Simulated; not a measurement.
## Formation energy of AuCu3-type RaIn3

Level of theory: DFT, PBE, scalar-relativistic, no spin polarisation; plane waves to 600 eV with PAW datasets, Γ-centred 8×8×8 mesh, 0.05 eV Gaussian smearing; PAW files: the program's generated set soft_2.

The cell came from substitution into a structure type; no database entry of this phase was matched, which doesn't show that none exists.

The structure is cubic, space group Pm-3m (No. 221). The conventional cell has a = 5.163 Å, b = 5.163 Å, c = 5.163 Å, α = 90.00°, β = 90.00°, γ = 90.00°. Ra (site symmetry m-3m) has 12 In at 3.65 Å as nearest neighbours. Around In (site symmetry 4/mmm) lie 4 Ra at 3.65 Å and 8 In at 3.65 Å. (Shells end 15 % past the nearest neighbour.)

The elements were computed in their standard states with the same datasets, cutoff and functional (metals past bismuth relaxed, though not below 94.5 % of their measured volumes, the rest of the way estimated from pressure and bulk modulus). Absolute energies hang on the potentials; compare differences alone.

Energy of the relaxed cell (4 atoms, smearing extrapolated to zero): -32152.295 eV. Elements, in eV/atom: Ra -15358.192, In -5597.848.

Question: What is the formation energy?

Answer: [-32152.295 − (1 × -15358.192 + 3 × -5597.848)] / 4 = -0.14 eV/atom, or -13 kJ per mole of atoms.

The value is for 0 K, without zero-point energy. A negative value shows stability against the elements alone, not against other compounds or structures.

With 59 valence electrons in the calculation's cell and no magnetic order, the bands, two electrons each, can't all be full or empty: band theory demands a metal.

These numbers lack spin–orbit coupling.

Run times: 8 of the runs behind this (PBE single point; inputs of 4 atoms) took 41 s to 2.3 min of wall time each (median 43 s), on 2 threads (processor not recorded). The program was a development build.
